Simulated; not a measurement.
B₂Ir in space group P6_3/mmc (No. 194; Ir on 2c, B on 4f) at seven volumes, the unnamed program at the PBEsol level (PAW), shape and atoms relaxed at each. One row is withheld.

```csv
V (Å³/atom),P (GPa)
8.548,?
8.830,18.40
9.112,8.75
9.394,0.00
9.675,-7.65
9.957,-14.45
10.239,-20.46
```

**Question.** Fit the shown pressures and predict the withheld one.

**Answer.** Third-order Birch–Murnaghan: P = (3/2)B₀(x^(7/2) − x^(5/2))[1 + (3/4)(B′ − 4)(x − 1)] with x = (V₀/V)^(2/3). Least squares on the six rows gives V₀ = 9.395 Å³/atom, B₀ = 271.2 GPa, B′ = 2.99. At V = 8.548, x = 1.0650 and P = 29.43 GPa. The run itself gave 29.87 GPa.

The start of the workflow was typed in or built on a structure type; neither database checked (COD, Materials Project) lists it. Its standing as an ambient phase is unchecked. The PBEsol relaxation kept the symmetry of its start; whether a distortion lowers the energy is not shown. No spin polarisation was allowed. Scalar-relativistic: spin–orbit coupling is off unless named, which matters more the heavier the elements.

Potentials: the earlier of the program's two PAW sets. The files were generated under PBE; for other functionals the program regenerates the frozen cores, and for LDA and PBEsol the local potential too.
